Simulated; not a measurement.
LaInHO$_{2}$:
Space group P4/mmm (No. 123); a = 4.3510 Å, b = 4.3510 Å, c = 3.6591 Å, α = 90.00°, β = 90.00°, γ = 90.00°

| atom | site | symmetry | x | y | z |
|---|---|---|---|---|---|
| La | 1d | 4/mmm | 0.5000 | 0.5000 | 0.5000 |
| In | 1a | 4/mmm | 0.0000 | 0.0000 | 0.0000 |
| O | 2f | mmm. | 0.0000 | 0.5000 | 0.0000 |
| H | 1b | 4/mmm | 0.0000 | 0.0000 | 0.5000 |

Relaxed at zero pressure with r²SCAN in a plane-wave PAW code.

The volume is raised by 9 % and shape and atoms relax at that volume. What pressure results, and how do the axes share the change?

-7.8 GPa; a 2.6 %, b 2.6 %, c 3.6 %; the energy rises by 33 meV/atom.

The structure at the raised volume:


Space group P4/mmm (No. 123); a = b = 4.4627 Å, c = 3.7911 Å, α = β = γ = 90.00°

```
atom  site  symmetry       x       y       z
----  ----  --------  ------  ------  ------
La      1d     4/mmm  0.5000  0.5000  0.5000
In      1a     4/mmm  0.0000  0.0000  0.0000
O       2f      mmm.  0.0000  0.5000  0.0000
H       1b     4/mmm  0.0000  0.0000  0.5000
```

The phase is kept; no other phase was compared at this pressure.

The start of the workflow was typed in or built on a structure type; neither database checked (COD, Materials Project) lists it. Its standing as an ambient phase is unchecked. Symmetry was held in the r²SCAN relaxation; whether a distortion lowers the energy is not shown. Spin–orbit coupling is left out wherever it is not named.

Potentials: the earlier of the program's two PAW sets. The files were generated under PBE; for other functionals the program regenerates the frozen cores, and for LDA and PBEsol the local potential too.
